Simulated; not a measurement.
NbN (rock salt) is sheared across one {100} plane: the third cell vector gains the shift, so faults repeat every 6.6 Å. The cut lies between planes 2.21 Å apart; the cell height is held.

```
NbN
1.0
    3.12624     0.00000     0.00000
    0.00000     3.12624     0.00000
    1.56312     1.56312     6.63176
N Nb
3 3
Cartesian
  1.30260   1.30260   5.52647
  1.30260   1.30260   1.10529
  2.86572   2.86572   3.31588
  2.86572   2.86572   5.52647
  2.86572   2.86572   1.10529
  1.30260   1.30260   3.31588
```

In-plane vectors a = (3.126, 0.000) Å, b = (0.000, 3.126) Å, area 9.77 Å². The shift is s times the vector a + b (length 4.421 Å), so s = 1 restores the start. The shift is rigid: no atom relaxes. γ = [E(shift) − E(0)] / area.

Method: PBE (plane waves to 420 eV, PAW, scalar-relativistic). k mesh 13×13×13 (Γ-centred), Fermi-Dirac smearing 0.05 eV. E is the zero-smearing estimate. Stress and pressure are positive under compression. With partly filled bands, the k mesh leaves noise in γ, roughly 0.02 J/m² as judged from a few cases. Faults lie only 6.6 Å apart, and holding the cell height and the atoms raises γ above its relaxed value. Left out: 5 of 12 points, with atoms too close for the PAW data. NbN is run without spin polarisation. NbN was relaxed with its symmetry unable to fall. The PAW data are the program's earlier set. This is a high-temperature form of NbN. The zero of γ is zero shift.

Question: Estimate the γ (J/m²) and σ normal to the fault (GPa) for s = 0.083, 0.167, 0.250, 0.750, 0.833, 0.917.

Answer: 
```csv
s,γ (J/m²),σ normal to the fault (GPa)
0.083,0.13,-1.7
0.167,0.88,2.3
0.250,2.84,20.5
0.750,2.84,20.5
0.833,0.88,2.3
0.917,0.13,-1.7
```

(The slope of γ gives the shear force per area between the displaced halves; near zero shift its curvature is an elastic stiffness.)
